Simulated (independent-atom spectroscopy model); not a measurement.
Calculated for a thin film: kinematic factor at the mean atomic weight, Rutherford cross section in the laboratory frame with L'Ecuyer screening, area = atoms × cross section. Energy loss, isotope splitting and nuclear resonances are left out, resolution is ideal, and atoms about as light as the ion give no peak. Conditions: 2 MeV ⁴He ions, scattering angle 160°.

Task: Which composition gives this spectrum?

| energy (keV) | relative intensity |
| --- | --- |
| 155 | 0.13 |
| 1615 | 61.0 |
| 1790 | 100.0 |

In this model the signal per atom, relative to the largest, is 0.00126 for the peak at 155, 0.305 for the peak at 1615, 1.00 for the peak at 1790.

A. LiCeGe₂
B. Li₂Ce₂Ge
C. Li₈Ce₇Ge₁₀
D. Li₄Ce₃Ge₄

Result: A. Assignments: 155 Li, 1615 Ge, 1790 Ce. Intensity over signal per atom gives Li 0.13/0.00126 ≈ 100, Ge 61.0/0.305 ≈ 200, Ce 100.0/1.00 ≈ 100, in the ratio 1 : 2 : 1.
